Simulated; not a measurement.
A plane-wave DFT run (scalar-relativistic PAW potentials unless the input names others): input and command.

```yaml
crystal:
  lattice:
    - [3.2922133444, 0.0, 0.0]
    - [-1.6461066722, 2.8511403909, 0.0]
    - [0.0, 0.0, 5.4749005185]
  atoms:
    - { symbol: Cd, position: [0.0, 0.0, 0.5] }
    - { symbol: In, position: [0.6666666667, 0.3333333333, 0.0] }
basis:
  ecutwfc: 420
kpoints:
  mp_grid: { grid: [18, 18, 8] }
hamiltonian:
  xc: lda
scf:
  occupations: { method: gaussian, width: 0.1 }
  max_iter: 60
output:
  forces: true
  eigenvalues: true
  stress: true
total_charge: 6
```

```bash
dft run input.yaml --threads 1 --pin off --max-ram 2560MiB --backend cpu --events-out ev --progress --plain --runs-dir out
```

Abridged log:
```
Basis set: ecut = 420 eV, 1003 PW (Γ)
Bands: 18, of which v1, the nominal top of the filled ones, is band 14 counted from 1 (13 counted from 0)
Symmetry: 12 space group operations
k-points: 185 of 2592 (time reversal used)
SCF iter   1: F=—  HF=-13715.030026 eV  |F-HF|=—  |Δ(HF+E_count)|=         —  Δρ=6.40e-1  dr2=1.86e2  ethr=1.77e-3  ⟨swp⟩=6.3  Hψ=20663  notcnv=0
SCF iter   2: F=—  HF=-13641.782199 eV  |F-HF|=—  |Δ(HF+E_count)|=    7.32e1  Δρ=3.00e-1  dr2=6.50e1  ethr=1.77e-3  ⟨swp⟩=4.6  Hψ=12090  notcnv=0
SCF iter   3: F=—  HF=-13639.464567 eV  |F-HF|=—  |Δ(HF+E_count)|=    2.32e0  Δρ=4.30e-1  dr2=1.57e2  ethr=1.77e-3  ⟨swp⟩=7.8  Hψ=16006  notcnv=0  defer=10  recentre
SCF iter   4: F=—  HF=-13625.408802 eV  |F-HF|=—  |Δ(HF+E_count)|=    1.41e1  Δρ=1.95e-1  dr2=3.41e1  ethr=1.77e-3  ⟨swp⟩=6.3  Hψ=13918  notcnv=0  defer=7
SCF iter   5: F=—  HF=-13618.036312 eV  |F-HF|=—  |Δ(HF+E_count)|=    7.37e0  Δρ=9.19e-2  dr2=3.41e0  ethr=1.77e-3  ⟨swp⟩=5.4  Hψ=10021  notcnv=0  defer=5
SCF iter   6: F=—  HF=-13617.124322 eV  |F-HF|=—  |Δ(HF+E_count)|=   9.12e-1  Δρ=6.27e-2  dr2=7.85e-1  ethr=1.77e-3  ⟨swp⟩=3.6  Hψ=9011  notcnv=0  defer=1
SCF iter   7: F=—  HF=-13616.891045 eV  |F-HF|=—  |Δ(HF+E_count)|=   2.33e-1  Δρ=3.04e-2  dr2=1.77e-1  ethr=1.77e-3  ⟨swp⟩=2.7  Hψ=4261  notcnv=0
SCF iter   8: F=—  HF=-13616.827762 eV  |F-HF|=—  |Δ(HF+E_count)|=   6.33e-2  Δρ=1.25e-2  dr2=6.62e-2  ethr=6.55e-4  ⟨swp⟩=2.0  Hψ=7400  notcnv=0
SCF iter   9: F=—  HF=-13616.817645 eV  |F-HF|=—  |Δ(HF+E_count)|=   1.01e-2  Δρ=1.92e-2  dr2=7.32e-2  ethr=2.45e-4  ⟨swp⟩=2.5  Hψ=4091  notcnv=0
SCF iter  10: F=—  HF=-13616.809360 eV  |F-HF|=—  |Δ(HF+E_count)|=   8.28e-3  Δρ=8.19e-3  dr2=3.02e-2  ethr=2.45e-4  ⟨swp⟩=1.1  Hψ=4816  notcnv=0
SCF iter  11: F=—  HF=-13616.800714 eV  |F-HF|=—  |Δ(HF+E_count)|=   8.65e-3  Δρ=3.02e-3  dr2=7.42e-3  ethr=1.12e-4  ⟨swp⟩=2.0  Hψ=4498  notcnv=0
SCF iter  12: F=—  HF=-13616.799334 eV  |F-HF|=—  |Δ(HF+E_count)|=   1.38e-3  Δρ=2.40e-3  dr2=4.96e-3  ethr=2.75e-5  ⟨swp⟩=1.2  Hψ=3508  notcnv=0
SCF iter  13: F=—  HF=-13616.796476 eV  |F-HF|=—  |Δ(HF+E_count)|=   2.86e-3  Δρ=1.32e-3  dr2=2.70e-4  ethr=1.84e-5  ⟨swp⟩=2.1  Hψ=7038  notcnv=0
SCF iter  14: F=—  HF=-13616.796440 eV  |F-HF|=—  |Δ(HF+E_count)|=   3.61e-5  Δρ=4.43e-4  dr2=3.13e-5  ethr=9.99e-7  ⟨swp⟩=1.0  Hψ=3471  notcnv=0
SCF iter  15: F=—  HF=-13616.796431 eV  |F-HF|=—  |Δ(HF+E_count)|=   8.90e-6  Δρ=3.04e-5  dr2=1.59e-7  ethr=1.16e-7  ⟨swp⟩=1.0  Hψ=3330  notcnv=0
SCF iter  16: F=-13616.796431 eV  HF=-13616.796431 eV  |F-HF|=2.99e-9  |Δ(HF+E_count)|=   3.51e-8  Δρ=6.31e-6  dr2=3.64e-9  ethr=3.70e-10  ⟨swp⟩=6.9  Hψ=17068  notcnv=0
SCF 1 converged in 16 iterations: F = -13616.796431 eV  dr2 = 3.64e-9
SCF converged after 16 iterations
Free energy (F): -13616.796431 eV
Harris-Foulkes:  -13616.796431 eV  (|F-HF|=2.99e-9)
Internal energy: -13616.708992 eV  (E = F + TS)
E sigma→0 (E₀):  -13616.752711 eV
Entropy (-TS):   -0.087439 eV (-43.719 meV/atom)
Fermi energy:    -0.622710 eV
--- Forces (eV/Å), atoms counted from 1 ---
  atom   1  Cd     0.00000000     0.00000000     0.00000000
  atom   2  In     0.00000000     0.00000000     0.00000000
--- Stress (GPa, compression-positive) ---
       38.952685       0.000000       0.000000
        0.000000      38.952685       0.000000
        0.000000       0.000000      37.810293
  P = ⅓ Tr σ = 38.5719 GPa (385.719 kbar)
```

**Question.** What should be changed?

**Answer.** The fault is a net charge on a solid that should be neutral, 6 electrons a cell too few, offset by a uniform background, so that energy and pressure hang on that convention (total_charge: not typed → 6, the first being the value of the sound run). Setting it back cures it. The run converged all the same, with a total energy on another zero, pressure 38.57 GPa (with the neutralising background of the charged cell), largest force 0.000 eV/Å, no gap on the mesh, so convergence alone doesn't show that an input is right. A reference run from the same start on usual settings converged with pressure -4.83 GPa, largest force 0.000 eV/Å, no gap on the mesh.

The run took 20 s on 1 thread of Intel(R) Xeon(R) Platinum 8488C (Sapphire Rapids), on a shared host, peak memory 0.5 GiB.